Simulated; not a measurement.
Input file for the program:

Input:
```yaml
crystal:
  lattice:
    - [4.52325, 0.0, 0.0]
    - [0.0, 2.99398, 0.0]
    - [0.0, 0.0, 4.61723]
  atoms:
    - { symbol: W, position: [0.25, 0.0, 0.812] }
    - { symbol: W, position: [0.75, 0.0, 0.188] }
    - { symbol: Ag, position: [0.25, 0.5, 0.313] }
    - { symbol: Ag, position: [0.75, 0.5, 0.687] }
kpoints:
  mp_grid: { grid: [7, 11, 7] }
basis: { xc_grid: 2 }
hamiltonian:
  xc: pbe
  pseudopotentials: { paw: { folder: ./paw }, kind: paw }
scf:
  occupations: { method: gaussian, width: 0.1 }
relax:
  f_tol: 0.02
  max_steps: 150
  cell: {}
output: { eigenvalues: true }
```

Output (shortened):

```
Pseudopotential: W, paw, valence charge 14
Pseudopotential: Ag, paw, valence charge 19
Functional definition: PBE
Crystal: 4 atoms, lattice volume = 62.529 Å³
Basis set: ecut = 420 eV, 1203 PW (Γ), exchange–correlation on 64×48×64 points (8 copies of the dense FFT grid, shifted against one another)
Bands: 40, of which v1, the nominal top of the filled ones, is band 33 counted from 1 (32 counted from 0)
Symmetry: 8 space group operations
Space group: Pmma (ITA 51), of the structure as read, at distance tolerance 4.0e-5 Å
k-points: 96 of 539
SCF 1 converged in 7 iterations: F = -35949.236688 eV  dr2 = 8.69e-8
relax step   1: F+E_penalty+E_count = -35949.23668846 eV  Δ(F+E_penalty+E_count) = +0.000e0 eV  max|allowed force component| = 1.567e0 eV/Å  Δτ_max = 0.0000 Å  P = +12.869 GPa  Ω = 62.529 Å³  (7 SCF iters, dr2 threshold 1.00e-7 eV, accepted)
Crystal: 4 atoms, lattice volume = 67.382 Å³
Basis set: ecut = 420 eV, 1297 PW (Γ), exchange–correlation on 64×48×64 points (8 copies of the dense FFT grid, shifted against one another)
SCF 2 converged in 6 iterations: F = -35949.892634 eV  dr2 = 3.80e-7
relax step   2: F+E_penalty+E_count = -35949.89263360 eV  Δ(F+E_penalty+E_count) = -6.559e-1 eV  max|allowed force component| = 6.583e-1 eV/Å  Δτ_max = 0.1433 Å  P = -2.862 GPa  Ω = 67.382 Å³  energy of the carried Pulay correction = -3.197e-3 eV  (6 SCF …
Crystal: 4 atoms, lattice volume = 65.546 Å³
Basis set: ecut = 420 eV, 1275 PW (Γ), exchange–correlation on 64×48×64 points (8 copies of the dense FFT grid, shifted against one another)
SCF 3 converged in 6 iterations: F = -35950.248961 eV  dr2 = 3.69e-7
relax step   3: F+E_penalty+E_count = -35950.24896139 eV  Δ(F+E_penalty+E_count) = -3.563e-1 eV  max|allowed force component| = 4.520e-1 eV/Å  Δτ_max = 0.0959 Å  P = +2.975 GPa  Ω = 65.546 Å³  energy of the carried Pulay correction = -2.016e-3 eV  (6 SCF …
Crystal: 4 atoms, lattice volume = 65.325 Å³
Basis set: ecut = 420 eV, 1291 PW (Γ), exchange–correlation on 64×48×64 points (8 copies of the dense FFT grid, shifted against one another)
SCF 4 converged in 6 iterations: F = -35950.368160 eV  dr2 = 8.88e-8
relax step   4: F+E_penalty+E_count = -35950.36816004 eV  Δ(F+E_penalty+E_count) = -1.192e-1 eV  max|allowed force component| = 6.819e-2 eV/Å  Δτ_max = 0.0458 Å  P = +3.525 GPa  Ω = 65.325 Å³  energy of the carried Pulay correction = -1.872e-3 eV  (6 SCF …
Crystal: 4 atoms, lattice volume = 67.231 Å³
Basis set: ecut = 420 eV, 1311 PW (Γ), exchange–correlation on 64×48×64 points (8 copies of the dense FFT grid, shifted against one another)
SCF 5 converged in 6 iterations: F = -35950.380239 eV  dr2 = 1.05e-7
relax step   5: F+E_penalty+E_count = -35950.38023949 eV  Δ(F+E_penalty+E_count) = -1.208e-2 eV  max|allowed force component| = 5.736e-2 eV/Å  Δτ_max = 0.0084 Å  P = -1.895 GPa  Ω = 67.231 Å³  energy of the carried Pulay correction = -3.101e-3 eV  (6 SCF …
Crystal: 4 atoms, lattice volume = 66.573 Å³
Basis set: ecut = 420 eV, 1307 PW (Γ), exchange–correlation on 64×48×64 points (8 copies of the dense FFT grid, shifted against one another)
SCF 6 converged in 6 iterations: F = -35950.385049 eV  dr2 = 1.37e-8
relax step   6: F+E_penalty+E_count = -35950.38504944 eV  Δ(F+E_penalty+E_count) = -4.810e-3 eV  max|allowed force component| = 5.634e-3 eV/Å  Δτ_max = 0.0055 Å  P = -0.071 GPa  Ω = 66.573 Å³  energy of the carried Pulay correction = -2.681e-3 eV  (6 SCF …
Crystal: 4 atoms, lattice volume = 66.548 Å³
SCF 7 converged in 6 iterations: F = -35950.385080 eV  dr2 = 4.14e-11
relax step   7: F+E_penalty+E_count = -35950.38508004 eV  Δ(F+E_penalty+E_count) = -3.060e-5 eV  max|allowed force component| = 5.767e-4 eV/Å  Δτ_max = 0.0007 Å  P = +0.002 GPa  Ω = 66.548 Å³  energy of the carried Pulay correction = -2.665e-3 eV  (6 SCF …
Crystal: 4 atoms, lattice volume = 66.548 Å³
Basis set: ecut = 420 eV, 1307 PW (Γ), exchange–correlation on 64×40×72 points (8 copies of the dense FFT grid, shifted against one another)
SCF 8 converged in 6 iterations: F = -35950.390519 eV  dr2 = 8.27e-12
relax step   8: F+E_penalty+E_count = -35950.39051923 eV  Δ(F+E_penalty+E_count) = -5.439e-3 eV  max|allowed force component| = 8.321e-4 eV/Å  Δτ_max = 0.0000 Å  P = +0.077 GPa  Ω = 66.548 Å³  stress off target by 2.73e-1 GPa  SCF on the basis re-selected at …
Crystal: 4 atoms, lattice volume = 66.587 Å³
SCF 9 converged in 6 iterations: F = -35950.390593 eV  dr2 = 2.96e-10
relax step   9: F+E_penalty+E_count = -35950.39059337 eV  Δ(F+E_penalty+E_count) = -7.414e-5 eV  max|allowed force component| = 4.139e-3 eV/Å  Δτ_max = 0.0008 Å  P = +0.004 GPa  Ω = 66.587 Å³  energy of the carried Pulay correction = -2.113e-5 eV  (6 SCF …
Crystal: 4 atoms, lattice volume = 66.587 Å³
SCF 10 converged in 8 iterations: F = -35950.390615 eV  dr2 = 1.05e-15
relax step  10: F+E_penalty+E_count = -35950.39061519 eV  Δ(F+E_penalty+E_count) = -2.182e-5 eV  max|allowed force component| = 4.146e-3 eV/Å  Δτ_max = 0.0000 Å  P = +0.004 GPa  Ω = 66.587 Å³  stress off target by 1.53e-2 GPa  SCF on the basis re-selected at …
SCF converged after 8 iterations
Stability not checked: this state was not tested for a lower state beside it, because too few of the mixer's solves of this state at the end of the SCF gave a …
Free energy (F): -35950.390615 eV
Harris-Foulkes:  -35950.390615 eV  (|F-HF|=7.28e-12)
Internal energy: -35950.372316 eV  (E = F + TS)
E sigma→0 (E₀):  -35950.381466 eV
Entropy (-TS):   -0.018299 eV (-4.575 meV/atom)
Fermi energy:    19.559502 eV
--- Per-component energies (eV) ---
  E_band       = -644.609265
  E_kinetic    = 1773.109083
  E_local      = -5492.081040  (includes V_loc(G=0)·N_el)
  E_nonlocal   = 11.329399
  E_hartree    = 2622.362978
  E_xc         = -852.606028
  E_vxc        = -864.379210  (∫ρ·V_xc dr)
  E_paw        = -25061.777073  (= ΣΔE_a)
  E_vpaw       = -1317.314514  (= ΣTr[D̂ρ^β])
  E_aug_tail   = 0.001059  (compensation charges beyond the density's cutoff)
  E_ewald      = -8950.710695
  E_smearing   = -0.018299  (= −TS)
  E_closure    = 0.000000  (closes the sum)
  Σ components = -35950.390615   (vs F -35950.390615, Δ=0.00e0)
--- Forces (eV/Å), atoms counted from 1 ---
  atom   1  W      0.00000000     0.00000000     0.00414593
  atom   2  W      0.00000000     0.00000000    -0.00414593
  atom   3  Ag     0.00000000     0.00000000    -0.00048523
  atom   4  Ag     0.00000000     0.00000000     0.00048523
  max |Σ_I F_I| component: 0.0 eV/Å
--- Stress (GPa, compression-positive) ---
        0.007655       0.000000       0.000000
        0.000000      -0.011330       0.000000
        0.000000       0.000000       0.015291
  P = ⅓ Tr σ = 0.0039 GPa (0.039 kbar)
--- Band table (eV; the first three rows and the last of 96) ---
  k-point 0: bands = ["-73.0102", "-72.9976", "-54.4199", "-54.3500", "-36.5064", "-36.4852", "-36.4514", "-36.3955", "-36.3649", "-36.3520", "-18.8994", "-18.7349", "-18.5560", "-18.2064", "-18.1945", "-18.1163", "10.8158", "12.8757", "12.9496", "13.4254", …
  k-point 1: bands = ["-73.0102", "-72.9976", "-54.4199", "-54.3500", "-36.5064", "-36.4851", "-36.4513", "-36.3956", "-36.3649", "-36.3520", "-18.8994", "-18.7351", "-18.5572", "-18.2064", "-18.1946", "-18.1163", "10.9646", "12.9532", "12.9832", "13.4151", …
  k-point 2: bands = ["-73.0102", "-72.9976", "-54.4199", "-54.3500", "-36.5064", "-36.4850", "-36.4511", "-36.3956", "-36.3649", "-36.3521", "-18.8993", "-18.7354", "-18.5597", "-18.2065", "-18.1946", "-18.1163", "11.3919", "13.0015", "13.1643", "13.3822", …
  k-point 95: bands = ["-72.9934", "-72.9906", "-54.3355", "-54.3202", "-36.5120", "-36.5084", "-36.4873", "-36.4823", "-36.4121", "-36.4003", "-19.0211", "-18.9929", "-18.7590", "-18.7222", "-18.3024", "-18.2260", "12.8214", "12.9952", "13.4634", "13.7636", …
--- Relaxed structure (8 steps of the walk, 8 accepted, 2 SCFs on fresh bases) ---
  F+E_penalty+E_count = -35950.39061519 eV   max|allowed force component| = 4.146e-3 eV/Å   (the final SCF, on the basis selected at the relaxed cell)
  cell:  # Å, volume = 66.5875 Å³
    - [4.6385399540486505, 0.0, -4.0196772344888746e-17]
    - [0.0, 2.740228675186676, 0.0]
    - [-4.103194454739196e-17, 0.0, 5.238710456190727]
  atoms:
    - { symbol: W, position: [0.25, 0.0, 0.8680290636647409] }
    - { symbol: W, position: [0.7500000000000001, 0.0, 0.1319709363352593] }
    - { symbol: Ag, position: [0.25, 0.5, 0.3617536731559192] }
    - { symbol: Ag, position: [0.7500000000000001, 0.5, 0.6382463268440811] }
```

Cost: about 80 core-seconds (a rough figure) on shared cores.

The start of the workflow was typed in or built on a structure type; neither database checked (COD, Materials Project) lists it. Its standing as an ambient phase is unchecked. The cell was relaxed with PBE under the symmetry of its start; whether a distortion lowers the energy is not shown. No spin polarisation was allowed. Its formation energy is positive at this level, so the cell may be metastable or incomplete. Spin–orbit coupling is left out wherever it is not named.

Potentials: the earlier of the program's two PAW sets.

The program is a plane-wave DFT code.
